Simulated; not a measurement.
CdTe:
```
CELL_PARAMETERS angstrom
      2.16496     1.24994     3.53464
     -2.16496     1.24994     3.53464
      0.00000    -2.49988     3.53464
ATOMIC_POSITIONS crystal
  Cd 0.50000 0.50000 0.50000
  Te 0.00000 0.00000 0.00000
```

Relaxed with PBE. Special points in fractions of this cell's reciprocal vectors: Γ (0.000, 0.000, 0.000); T (0.500, 0.500, 0.500); H2 (0.750, 0.250, 0.500); H0 (0.500, -0.250, 0.250); L (0.500, 0.000, 0.000); S0 (0.375, -0.375, 0.000); S2 (0.625, 0.000, 0.375); F (0.500, 0.000, 0.500).

Q: List the band energies nearest the Fermi level at these points for DFT-PBE with PAW potentials.

A: In eV from the Fermi level; about four levels below and three above (degenerate sets whole), none deeper than 8.9 eV; points with the same levels are listed once.

```csv
k,below,above
Γ,-8.19 -8.19 -8.19 -0.42 -0.42 -0.42,0.34 7.20 7.20 7.20
T,-8.26 -8.11 -8.11 -5.05,0.00 0.00 2.77
H2,-7.58 -3.31 -3.11 -3.11,2.36 4.77 6.70 6.70
S0,-7.64 -3.75 -3.51 -1.39,0.77 5.54 6.94
F,-3.99 -1.99 -1.99 -1.22,4.34 9.13 9.13
```

Space group Fm-3m (rock salt). This is a known high-pressure phase of the composition, computed here at zero pressure and temperature. The cell was relaxed with PBE under the symmetry of its start; whether a distortion lowers the energy is not shown. Point labels and valley counts follow the cell and symmetry of the run, lower than the named group. Spin–orbit coupling is left out wherever it is not named.

Potentials: the later of the program's two PAW sets.
